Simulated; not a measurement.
SrBrF:
```cif
data_Br2F2Sr2
_chemical_formula_sum 'Sr2 Br2 F2'
_space_group_name_H-M_alt 'P4/nmm :1'
_space_group_IT_number 129
_space_group_name_Hall 'P 4ab 2ab -1ab'
_cell_length_a 4.21757
_cell_length_b 4.21757
_cell_length_c 7.40817
_cell_angle_alpha 90.000
_cell_angle_beta 90.000
_cell_angle_gamma 90.000
loop_
_space_group_symop_operation_xyz
  'x, y, z'
  '-y+1/2, x+1/2, z'
  '-x, -y, z'
  'y+1/2, -x+1/2, z'
  'x+1/2, -y+1/2, -z'
  '-y, -x, -z'
  '-x+1/2, y+1/2, -z'
  'y, x, -z'
  '-x+1/2, -y+1/2, -z'
  'y, -x, -z'
  'x+1/2, y+1/2, -z'
  '-y, x, -z'
  '-x, y, z'
  'y+1/2, x+1/2, z'
  'x, -y, z'
  '-y+1/2, -x+1/2, z'
loop_
_atom_site_label
_atom_site_type_symbol
_atom_site_symmetry_multiplicity
_atom_site_Wyckoff_symbol
_atom_site_fract_x
_atom_site_fract_y
_atom_site_fract_z
_atom_site_occupancy
Sr1 Sr 2 c 0.50000 0.00000 0.18360 1
Br1 Br 2 c 0.00000 0.50000 0.34996 1
F1 F 2 a 0.00000 0.00000 0.00000 1
```

Relaxed at zero pressure with r²SCAN (plane waves, PAW).

Q: The volume is raised by 9 % and shape and atoms relax at that volume. What pressure results, and how do the axes share the change?

A: -1.2 GPa; a -1.1 %, b -1.1 %, c 11.4 %; the energy rises by 12 meV/atom.

Q: The gap sampled on the k-mesh is 5.85 eV before. And after?

A: 5.65 eV.

Q: Give the new structure.

A: 
Space group P4/nmm, origin choice 1 (No. 129); a = 4.1717 Å, b = 4.1717 Å, c = 8.2534 Å, α = 90.00°, β = 90.00°, γ = 90.00°

| atom | site | symmetry | x | y | z |
|---|---|---|---|---|---|
| Sr | 2c | 4mm | 0.5000 | 0.0000 | 0.1684 |
| Br | 2c | 4mm | 0.0000 | 0.5000 | 0.3303 |
| F | 2a | -4m2 | 0.0000 | 0.0000 | 0.0000 |

The phase is kept; no other phase was compared at this pressure.

The first step of the workflow began from a Materials Project structure, measured or hypothetical; the Crystallography Open Database copy checked does not list it. Whether it is the stable phase at ambient conditions was not checked. The cell was relaxed with r²SCAN under the symmetry of its start; its stability against distortions is not shown here. Scalar-relativistic: spin–orbit coupling is off unless named, which matters more the heavier the elements.

Potentials: the later of the program's two PAW sets.
